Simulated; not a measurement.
A run. Input:

Input:
```yaml
crystal:
  lattice:
    - [0.0, 3.595337637, 3.595337637]
    - [3.595337637, 0.0, 3.595337637]
    - [3.595337637, 3.595337637, 0.0]
  atoms:
    - { symbol: K, position: [0.25, 0.25, 0.25] }
    - { symbol: K, position: [0.75, 0.75, 0.75] }
    - { symbol: S, position: [0.0, 0.0, 0.0] }
kpoints:
  mp_grid: { grid: [6, 6, 6] }
hamiltonian:
  xc: lda
  pseudopotentials: { kind: paw }
scf:
  occupations: { method: fixed }
phonons:
  method: dfpt
  response_accuracy: low
  qmesh: [3, 3, 3]
  interpolated_qmesh: [13, 13, 13]
  dielectric: true
  rigid_motions: translations
  temperatures: { t_max: 1000, t_step: 50 }
  qpath:
    path:
      - [[0.0, 0.0, 0.0], [0.5, 0.0, 0.5], [0.625, 0.25, 0.625]]  # Γ-X-U
      - [[0.375, 0.375, 0.75], [0.0, 0.0, 0.0], [0.5, 0.5, 0.5], [0.5, 0.25, 0.75], [0.5, 0.0, 0.5]]  # K-Γ-L-W-X
    npoints: 13
```

Output (shortened):

```
WARN phonons: the dynamical matrix that this run interpolates holds no multipole term above the dipole-dipole one, and a site of this crystal is no centre of …
Pseudopotential: K, paw, valence charge 9
Pseudopotential: S, paw, valence charge 6
Functional definition: SPW92
Crystal: 3 atoms, lattice volume = 92.950 Å³
Basis set: ecut = 420 eV, 1837 PW (Γ), exchange–correlation on 72×72×72 points (8 copies of the dense FFT grid, shifted against one another)
Bands: 16, of which v1, the nominal top of the filled ones, is band 12 counted from 1 (11 counted from 0)
Symmetry: 48 space group operations
k-points: 46 of 216 (irreducible under 4 space group operations, time reversal used)
SCF iter   1: F=—  HF=-3865.453387 eV  |F-HF|=—  |Δ(HF+E_count)|=         —  Δρ=5.50e-3  dr2=2.69e-2  ethr=1.77e-3  ⟨swp⟩=5.1  Hψ=3402  notcnv=0  defer=76
preconditioner: auto → none
SCF iter   2: F=—  HF=-3865.445098 eV  |F-HF|=—  |Δ(HF+E_count)|=   8.29e-3  Δρ=2.69e-3  dr2=3.43e-3  ethr=1.12e-4  ⟨swp⟩=2.4  Hψ=1436  notcnv=0  defer=87
SCF iter   3: F=—  HF=-3865.444095 eV  |F-HF|=—  |Δ(HF+E_count)|=   1.00e-3  Δρ=1.17e-3  dr2=9.07e-4  ethr=1.43e-5  ⟨swp⟩=2.0  Hψ=1017  notcnv=0  defer=87
SCF iter   4: F=—  HF=-3865.443835 eV  |F-HF|=—  |Δ(HF+E_count)|=   2.60e-4  Δρ=1.51e-4  dr2=1.21e-5  ethr=3.78e-6  ⟨swp⟩=2.0  Hψ=871  notcnv=0  defer=80
SCF iter   5: F=—  HF=-3865.443833 eV  |F-HF|=—  |Δ(HF+E_count)|=   2.30e-6  Δρ=1.77e-5  dr2=1.57e-7  ethr=5.04e-8  ⟨swp⟩=2.0  Hψ=920  notcnv=0  defer=2
SCF iter   6: F=—  HF=-3865.443833 eV  |F-HF|=—  |Δ(HF+E_count)|=   3.30e-7  Δρ=1.94e-6  dr2=3.31e-9  ethr=6.55e-10  ⟨swp⟩=2.5  Hψ=1277  notcnv=0  defer=1
SCF iter   7: F=-3865.443833 eV  HF=-3865.443833 eV  |F-HF|=9.09e-13  |Δ(HF+E_count)|=  6.35e-10  Δρ=2.22e-7  dr2=2.41e-11  ethr=1.00e-12  ⟨swp⟩=6.2  Hψ=4995  notcnv=0
SCF 1 converged in 7 iterations: F = -3865.443833 eV  dr2 = 2.41e-11
NSCF: frozen V_eff on 2 k-points
DFPT response loops at Γ: preconditioner auto → none (the input reference at scf.mixing.eps_inf says where Resta's filter doesn't serve); β = 0.50 …
── the response to a field inside a basis, on 6×6×6 k-points: an SCF that follows is theirs, and a resumed run solves both again ──
Crystal: 3 atoms, lattice volume = 92.950 Å³
Bands: 13, of which v1, the nominal top of the filled ones, is band 12 counted from 1 (11 counted from 0)
k-points: 28 of 216 (irreducible under 12 space group operations)
SCF iter   1: F=—  HF=-3865.442133 eV  |F-HF|=—  |Δ(HF+E_count)|=         —  Δρ=5.58e-5  dr2=4.19e-7  ethr=1.00e-1
preconditioner: auto → none
SCF iter   2: F=-3865.442134 eV  HF=-3865.442134 eV  |F-HF|=9.20e-8  |Δ(HF+E_count)|=   2.51e-7  Δρ=2.76e-5  dr2=9.49e-8  ethr=1.74e-9
SCF 1 converged in 2 iterations: F = -3865.442134 eV  dr2 = 9.49e-8
DFPT response loops at Γ: mixed as the last ones told, above
NSCF: frozen V_eff on 16 k-points
NSCF: frozen V_eff on 252 k-points
DFPT response loops at q = (0, 0, 0.3333333333333333) (fractional): preconditioner auto → Resta (q_TF=auto, 2.177 Å⁻¹)  ε∞=5.1 (no band partly filled) …
NSCF: frozen V_eff on 150 k-points
DFPT response loops at q = (0, 0.3333333333333333, 0.3333333333333333) (fractional): mixed as the last ones told, above
NSCF: frozen V_eff on 252 k-points
DFPT response loops at q = (0, 0.3333333333333333, -0.33333333333333337) (fractional): mixed as the last ones told, above
SCF converged after 7 iterations
Free energy (F): -3865.443833 eV
Harris-Foulkes:  -3865.443833 eV  (|F-HF|=9.09e-13)
Internal energy: -3865.443833 eV  (E = F + TS)
E sigma→0 (E₀):  -3865.443833 eV
Fermi energy:    2.904884 eV
--- Per-component energies (eV) ---
  E_band       = -214.891848
  E_kinetic    = 616.349130
  E_local      = -1323.486053  (includes V_loc(G=0)·N_el)
  E_nonlocal   = 60.428874
  E_hartree    = 457.429986
  E_xc         = -363.378082
  E_vxc        = -416.339596  (∫ρ·V_xc dr)
  E_paw        = -2054.298517  (= ΣΔE_a)
  E_vpaw       = -66.704176  (= ΣTr[D̂ρ^β])
  E_aug_tail   = -0.000005  (compensation charges beyond the density's cutoff)
  E_ewald      = -1259.157363
  E_core_change = 0.668197  (= ΣΔE_core)
  E_smearing   =  0.000000  (= −TS)
  E_closure    =  0.000000  (closes the sum)
  Σ components = -3865.443833   (vs F -3865.443833, Δ=0.00e0)
  [band-id]    e_kinetic+e_local+e_nonlocal+2·e_hartree+e_vxc+e_vpaw+e_augmentation_tail = -214.891855   (vs E_band -214.891848, Δ=-6.94e-6)
--- Band table (eV; the first three rows and the last of 46) ---
  k-point 0: bands = ["-25.8224", "-25.6979", "-9.6514", "-9.6514", "-9.6514", "-9.3319", "-9.3319", "-9.3319", "-6.7541", "2.5998", "2.5998", "2.5998", "5.2158", "8.1663", "8.1663", "10.4771"]
  k-point 1: bands = ["-25.8136", "-25.7058", "-9.6462", "-9.6334", "-9.6334", "-9.4007", "-9.3566", "-9.3566", "-6.6700", "2.4114", "2.6461", "2.6461", "5.8201", "8.2303", "8.2303", "9.8562"]
  k-point 2: bands = ["-25.7899", "-25.7278", "-9.6533", "-9.5818", "-9.5818", "-9.5073", "-9.4216", "-9.4216", "-6.5184", "2.2260", "2.7404", "2.7404", "6.8798", "8.4486", "8.4486", "8.8972"]
  k-point 45: bands = ["-25.7578", "-25.7578", "-9.8848", "-9.7444", "-9.5219", "-9.5179", "-9.2951", "-9.2894", "-6.4036", "2.3815", "2.5245", "2.8600", "6.5939", "8.5824", "8.7789", "9.2232"]
--- Phonons (Γ-DFPT): 2 representative perturbations + reference, on 46 of 216 k-points (Σ response iterations 6) ---
  ASR residual: 3.485e-4 → 0.000e0 eV/Å²; symmetrization residual: 4.730e-5 eV/Å²
  ASR residual per site (eV/Å²): 1.51e-4 1.51e-4 3.49e-4
  Γ frequencies (cm⁻¹): 0.00 0.00 0.00 133.64 133.64 133.64 181.45 181.45 181.45
  ε∞ (high-frequency dielectric tensor):
        3.238187     0.000000     0.000000
        0.000000     3.238187     0.000000
        0.000000     0.000000     3.238187
  ε⁰ (static dielectric tensor: ions relaxed, cell fixed):
        5.782249     0.000000     0.000000
        0.000000     5.782249     0.000000
        0.000000     0.000000     5.782249
  ε⁰ − ε∞ (ionic part):
        2.544062     0.000000     0.000000
        0.000000     2.544062     0.000000
        0.000000     0.000000     2.544062
  softest optical mode at Γ: 133.64 cm⁻¹; the repairs (sum rule, projections) moved no ω² at Γ by more than (2.56 cm⁻¹)²
  Born effective charges Z* (e; rows j = field, columns β = displacement):
    site 0:
         0.94837    0.00000    0.00000
         0.00000    0.94837    0.00000
         0.00000    0.00000    0.94837
    site 1:
         0.94837    0.00000    0.00000
         0.00000    0.94837    0.00000
         0.00000    0.00000    0.94837
    site 2:
        -1.89674    0.00000    0.00000
         0.00000   -1.89674    0.00000
         0.00000    0.00000   -1.89674
  Z* charge neutrality: 1.100e-3 e pre-enforcement
  solved inside a basis spanned on kpoints, on 6×6×6 k-points, its susceptibility summed on 10×10×10: ε∞ is read to err by 7.1e-3, Z* by 9.9e-3 e (field_mesh …
  optical modes at Γ without the LO–TO term, one row a degenerate level:
      ω (cm⁻¹)  modes    IR ((D/Å)²/amu)
        133.64      3             0.0000
        181.45      3            10.9510
  optical modes at Γ + LO–TO along q̂ = [1.0000, 0.0000, 0.0000]:
      ω (cm⁻¹)  modes    IR ((D/Å)²/amu)
        133.64      3             0.0000
        181.45      2             7.3007
        242.47      1             3.6503
  optical modes at Γ + LO–TO along q̂ = [0.0000, 1.0000, 0.0000]:
      ω (cm⁻¹)  modes    IR ((D/Å)²/amu)
        133.64      3             0.0000
        181.45      2             7.3007
        242.47      1             3.6503
  optical modes at Γ + LO–TO along q̂ = [0.0000, 0.0000, 1.0000]:
      ω (cm⁻¹)  modes    IR ((D/Å)²/amu)
        133.64      3             0.0000
        181.45      2             7.3007
        242.47      1             3.6503
  non-analytic LO–TO correction: the dipole-dipole term of the run's Born effective charges and high-frequency dielectric tensor (where they are solved with …
--- Phonons (arbitrary-q DFPT): 4 irreducible q on the 3×3×3 mesh ---
  q = [0.0000, 0.0000, 0.0000] (star 1, of the zone-centre solve; hermiticity 3.38e-5, symmetrization 2.87e-7):  0.00  0.00 0.00 133.64 133.64 133.64 181.45 181.45 181.45
  q = [0.0000, 0.0000, 0.3333] (star 8, 2 solved perturbations on 126 of 216 k-point pairs; hermiticity 1.96e-5, symmetrization 5.03e-11): 57.27 57.27 110.05 125.07 125.07 131.63 179.70 179.70 215.30
  q = [0.0000, 0.3333, 0.3333] (star 6, 4 solved perturbations in 246 linear systems a pass and spin channel, the states on 75 of 216 k-point pairs; hermiticity 2.80e-5, symmetrization 7.09e-11): 68.59 68.59 99.57 124.08 124.08 129.35 180.86 180.86 219.42
  q = [0.0000, 0.3333, -0.3333] (star 12, 4 solved perturbations in 402 linear systems a pass and spin channel, the states on 126 of 216 k-point pairs; hermiticity 3.09e-5, symmetrization 1.67e-13): 85.11 93.13 104.37 104.45 141.80 147.14 180.79 184.13 187.56
  sum rule: each row above includes the acoustic sum rule's correction from the zone centre's row sums; it moved no ω² by more than (1.72 cm⁻¹)²
  mesh force constants: q→R imaginary residual 1.55e-16; ASR residual 3.485e-4 → 0.000e0 eV/Å²; symmetrization residual 6.106e-16 eV/Å²
  interpolated dispersion: 81 rows × 9 modes
  density of states and harmonic sums: on the 13×13×13 q-mesh, interpolated from the force constants of a 3×3×3 supercell (with the dipole–dipole term)
  largest difference from the sums on the solved wave vectors: F 2.99e-2 eV, S 3.94e-5 and C_V 9.44e-6 eV/K
  zero-point energy: 0.074484 eV/cell   skipped modes (ω ≤ 0): 3   left out of the sums: 1.52e-4 of the cell's modes …
```

Cost: about 2.2 core-minutes (a rough figure) on shared cores.

Space group Fm-3m (anti-fluorite). The LDA relaxation kept the symmetry of its start.

Potentials: the later of the program's two PAW sets.

The program is a plane-wave DFT code.
